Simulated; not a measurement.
Monolayer Nb2OTe2 (V2Se2O-type, P4/mmm in the vacuum cell, 5 atoms) under equal strain ε along x and y, atoms relaxed, DFT-PBE with PAW potentials. Strained cells keep size and symmetry, so buckling is not allowed; words on stability below refer to the unstrained layer.

```csv
ε (%),tension xx (N/m)
-4,-9.10
-2,?
0,0.00
2,3.11
4,5.66
```

Question: Fit the shown tensions and predict the withheld one.

Answer: A parabola gives σ = -0.07 + 184.0ε + (-1041)ε² N/m, whose slope estimates C11 + C12. At ε = -0.02 that is -4.17 N/m. The run itself gave -3.93 N/m.

The layer was typed in or built on a layer type; whether it exists free-standing was not checked. The PBE relaxation kept the symmetry of its start. At this level the flat layer is dynamically unstable (imaginary phonons). The workflow began spin-polarised and lost its moments. Scalar-relativistic: spin–orbit coupling is off unless named, which matters more the heavier the elements.

Potentials: the later of the program's two PAW sets.
